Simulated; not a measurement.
**Property card for two-dimensional W$_{2}$NS$_{2}$**

W2NS2:
```xyz
5
Lattice="3.0317 0.0000 0.0000 -1.5158 2.6255 0.0000 0.0000 0.0000 38.0000" Properties=species:S:1:pos:R:3 pbc="T T F"
S      0.0000     1.7503    15.9533
W      1.5158     0.8752    17.5974
N      0.0000     0.0000    19.0000
W      0.0000     1.7503    20.4026
S      1.5158     0.8752    22.0467
```
Free-standing layer in the xy plane with vacuum along z and no interaction between images.

Method: PBE in a plane-wave PAW code. Lattice and atoms are relaxed at this level; other levels are named.

**Structure**

```
Property                                     Value
-------------------------------------  -----------
In-plane lattice                       a = 3.032 Å
Distance between the outermost nuclei       6.09 Å
```

**Electronic structure**

```
Property                         Value
----------------------------  --------
Electronic character          metallic
Work function                  5.06 eV
Gap with spin–orbit coupling      none
```

**Phonons**

```
Quantity                                          Result
-----------------------------  -------------------------
Highest zone-centre frequency                   438 cm⁻¹
Dynamical stability at Γ       no clearly imaginary mode
```

Space group P-3m1 (M2XT2 MXene (fcc sites)-type). The layer was typed in or built on a layer type; whether it exists free-standing was not checked. Symmetry was held in the PBE relaxation. The workflow began spin-polarised and lost its moments. As this level gives no gap, phonon frequencies hold no LO–TO term and depend on the k-mesh and smearing (Fermi–Dirac, 0.1 eV here). Spin–orbit coupling is left out wherever it is not named.

Potentials: the later of the program's two PAW sets.
